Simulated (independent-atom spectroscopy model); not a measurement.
# X-ray reflectivity of AlN / ZnSe / In₂O₃ / Si

Simulated: specular X-ray reflectivity by Parratt recursion with Névot-Croce roughness and Henke factors; no beam divergence or background; θ is the grazing angle of incidence, not 2θ. Photon energy 10000 eV; layers from the top.

| layer | density (g/cm³) | thickness (nm) | roughness of its top (nm) |
| --- | --- | --- | --- |
| AlN | 3.08 | 1.67 | 0.36 |
| ZnSe | 4.95 | 30.4 | 0.56 |
| In₂O₃ | 7.06 | 2.99 | 0.44 |
| Si | 2.33 | substrate | 0.52 |

(θ (°), log₁₀ R): (0.070, -0.01), (0.090, -0.02), (0.110, -0.02), (0.130, -0.03), (0.150, -0.04), (0.170, -0.05), (0.190, -0.07), (0.210, -0.10), (0.230, -0.20), (0.250, -0.69), (0.270, -0.74), (0.290, -0.98), (0.310, -2.09), (0.330, -1.24), (0.350, -1.22), (0.370, -1.88), (0.390, -2.57), (0.410, -1.63), (0.430, -1.58), (0.450, -2.02), (0.470, -3.88), (0.490, -2.19), (0.510, -1.89), (0.530, -2.05), (0.550, -2.72), (0.570, -3.18), (0.590, -2.37), (0.610, -2.23), (0.630, -2.46), (0.650, -3.21), (0.670, -3.24), (0.690, -2.66), (0.710, -2.57), (0.730, -2.84), (0.750, -3.60), (0.770, -3.50), (0.790, -2.99), (0.810, -2.93), (0.830, -3.21), (0.850, -4.02), (0.870, -3.84), (0.890, -3.34), (0.910, -3.30), (0.930, -3.61), (0.950, -4.57), (0.970, -4.25), (0.990, -3.72), (1.010, -3.70), (1.030, -4.05), (1.050, -5.40), (1.070, -4.61), (1.090, -4.11), (1.110, -4.13), (1.130, -4.55), (1.150, -5.52), (1.170, -4.73), (1.190, -4.45), (1.210, -4.58), (1.230, -5.09), (1.250, -5.04)

The reflectivity stays below one half from 0.25° on. Away from its ends the grid shows 11 minima deeper than 0.02 in log₁₀ R, and log₁₀ R is -5.0 at 1.25°.
